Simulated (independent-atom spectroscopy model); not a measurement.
# X-ray reflectivity of La₂O₃ / ZnO / IrO₂ / GaAs

Simulated: specular X-ray reflectivity by Parratt recursion with Névot-Croce roughness and Henke factors; no beam divergence or background; θ is the grazing angle of incidence, not 2θ. Photon energy 6930.3 eV; layers from the top.

```
layer  density (g/cm³)  thickness (nm)  roughness of its top (nm)
La₂O₃             5.88            35.1                       0.24
  ZnO             5.24            5.88                       0.29
 IrO₂            10.55            30.5                       0.33
 GaAs             5.32       substrate                       0.68
```

```
θ (°)  log₁₀ R
 0.07    -0.03
 0.09    -0.04
 0.11    -0.05
 0.13    -0.06
 0.15    -0.07
 0.17    -0.08
 0.19    -0.10
 0.21    -0.11
 0.23    -0.13
 0.25    -0.15
 0.27    -0.17
 0.29    -0.20
 0.31    -0.24
 0.33    -0.30
 0.35    -0.39
 0.37    -0.53
 0.39    -0.68
 0.41    -0.92
 0.43    -1.12
 0.45    -0.90
 0.47    -1.23
 0.49    -1.93
 0.51    -1.30
 0.53    -1.26
 0.55    -1.61
 0.57    -2.21
 0.59    -1.93
 0.61    -1.73
 0.63    -1.64
 0.65    -2.05
 0.67    -2.52
 0.69    -2.20
 0.71    -2.17
 0.73    -2.01
 0.75    -2.13
 0.77    -2.91
 0.79    -2.56
 0.81    -2.30
 0.83    -2.41
 0.85    -2.39
 0.87    -2.57
 0.89    -3.47
 0.91    -2.70
 0.93    -2.39
 0.95    -2.56
 0.97    -2.82
 0.99    -2.96
 1.01    -3.61
 1.03    -2.99
 1.05    -2.55
 1.07    -2.61
 1.09    -3.07
 1.11    -3.47
 1.13    -3.54
 1.15    -3.36
 1.17    -2.84
 1.19    -2.72
 1.21    -3.03
 1.23    -3.97
 1.25    -3.66
```

The reflectivity stays below one half from 0.33° on. Away from its ends the grid shows 9 minima deeper than 0.02 in log₁₀ R, and log₁₀ R is -3.7 at 1.25°. Above the critical angle this step would barely resolve the fastest fringes.
